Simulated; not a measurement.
### Question
SiC (rock salt, Fm-3m) is relaxed with plane-wave PAW r²SCAN. What lattice parameters of the conventional cell result?

### Answer
a = 4.028 Å.

### Question
Is it a metal or does it have a gap at this level?

### Answer
No gap at this level.

This is a known high-pressure phase of the composition, computed here at zero pressure and temperature. Symmetry was held in the r²SCAN relaxation; its stability against distortions is not shown here. Its formation energy is positive at this level, so the cell may be metastable or incomplete.

Potentials: the later of the program's two PAW sets.
